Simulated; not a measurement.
## Relaxing AcTe (rocksalt structure)

Level of theory: DFT, r²SCAN, scalar-relativistic, no spin polarisation; plane waves to 600 eV with PAW datasets, Γ-centred 10×10×10 mesh, 0.05 eV Gaussian smearing. The datasets are the program's generated set soft_2.

The structure was built from a prototype; whether the compound forms in it isn't claimed.

The start:

```
Ac Te
1.0
     0.00000    3.44690    3.44690
     3.44690    0.00000    3.44690
     3.44690    3.44690    0.00000
Ac Te
1 1
Direct
  0.50000 0.50000 0.50000
  0.00000 0.00000 0.00000
```

The first steps of the search for zero pressure:

| run | level | k-mesh | kind | V (Å³/atom) | P (GPa) | gap on the mesh (eV) |
| --- | --- | --- | --- | --- | --- | --- |
| 1 | PBE | 6×6×6 | fixed cell | 40.95 | -3.7 | metal |

(1) At which volume does r²SCAN reach zero pressure?

Answer:

(1) 37.61 Å³/atom, about 8.2 % under the start.

The steps that followed:

| run | level | k-mesh | kind | V (Å³/atom) | P (GPa) | E − E(final) (meV/atom) | gap on the mesh (eV) |
| --- | --- | --- | --- | --- | --- | --- | --- |
| 2 | PBE | 6×6×6 | fixed cell | 39.94 | -2.8 | – | metal |
| 3 | PBE | 6×6×6 | fixed cell | 37.94 | -0.6 | – | metal |
| 4 | PBE | 6×6×6 | fixed cell | 37.46 | 0.0 | – | metal |
| 5 | r²SCAN | 10×10×10 | fixed cell | 37.46 | 0.3 | 0.1 | metal |
| 6 | r²SCAN | 10×10×10 | fixed cell | 37.61 | 0.0 | 0.0 | metal |

The cell is relaxed to zero pressure at this level.

The final structure (symmetry read at 0.01 Å). Symmetry: Fm-3m, No. 225, cubic system. Conventional cell: a = 6.701 Å, b = 6.701 Å, c = 6.701 Å, α = 90.00°, β = 90.00°, γ = 90.00°. Ac (site symmetry m-3m) has 6 Te at 3.35 Å as nearest neighbours. Te (site symmetry m-3m) is surrounded by 6 Ac at 3.35 Å. (Neighbours are counted to 15 % beyond the shortest distance.)

| atom | site | symmetry | x | y | z |
| --- | --- | --- | --- | --- | --- |
| Ac | 4b | m-3m | 0.5000 | 0.0000 | 0.0000 |
| Te | 4a | m-3m | 0.0000 | 0.0000 | 0.0000 |

- At the final geometry the gap, band path included, is zero (metallic).
- The equation of state gives B0 = 55 GPa and B0′ = 4.5.
- Against the elements' standard states, run alike and uncorrected, the formation energy is -1.76 eV/atom.
- The runs in the table took roughly 1.1 core-minutes.

**Why it comes out so.**

With 37 valence electrons in the calculation's cell and no magnetic order, the bands, two electrons each, can't all be full or empty: band theory demands a metal. A formal count (Ac³⁺, Te²⁻) leaves 1 electron a formula unit beyond the anions' closed shells. It goes into the bands above the anion p states, which fits the metal found.

Spin–orbit coupling, which matters for such heavy elements, is left out. Spin polarisation wasn't tried.
